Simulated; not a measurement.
C (P6_3/mmc), relaxed and computed with several functionals (plane waves, PAW).

```tsv
functional	a (Å)	c (Å)	V (Å³/atom)	gap (eV)	B₀ by P(V) fit (GPa)	electron conductivity mass (mₑ)
r²SCAN	___	___	___	___	___	___
PBEsol	4.436	2.520	7.16	2.25	326	0.20
PBE	4.457	2.530	7.25	2.28	315	0.20
```

Q: Complete the blanks.

A: 
- r²SCAN, a (Å): 4.436
- r²SCAN, c (Å): 2.522
- r²SCAN, V (Å³/atom): 7.16
- r²SCAN, gap (eV): 2.44
- r²SCAN, B₀ by P(V) fit (GPa): 330
- r²SCAN, electron conductivity mass (mₑ): 0.19

Built on a structure type that need not be the filed one of that space group: C, P6_3/mmc (C on 6h). Not the usual ambient phase: C, P6_3/mmc (C on 6h). All cells were relaxed under the symmetry of their starts (and spin orders); stability against distortions was not tested throughout.

Potentials: the later of the program's two PAW sets.

The program is a plane-wave DFT code.
